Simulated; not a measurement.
The relaxed structure here is a generated cell of La: the first start was made by placing the elements on the sites of a structure type, and the end was not matched to a known phase here, so it may be hypothetical. Known forms of La include space group No. 194.

One stationary structure of La. Space group I4₁/amd (No. 141), AFLOW prototype A_tI4_141_a (A5, as in Sn). The numbers are results of PBE (plane waves to 420 eV, PAW, scalar-relativistic), not measurements.

```xyz
2
Lattice="-3.1012 3.1012 1.8477 3.1012 -3.1012 1.8477 3.1012 3.1012 -1.8477" Properties=species:S:1:pos:R:3 pbc="T T T"
La     0.0000     3.1012     0.9239
La     0.0000     0.0000     0.0000
```

For La, the volume per atom is 35.54 Å³, the density comes out as 6.49 g/cm³ and the band gap is no gap (metallic). The density of states at the Fermi level is about 1.6 states/eV/atom (0.05 eV Fermi–Dirac broadening, 15×15×15 k-mesh), the shortest distances is La–La 3.24 Å and the k-mesh is 15×15×15.

The run was made without spin polarisation, so magnetism was not tested.

The run could not lose the symmetry of its start, so the end can be a saddle point.

All atoms sit on sites fixed by symmetry, so only the cell could relax.
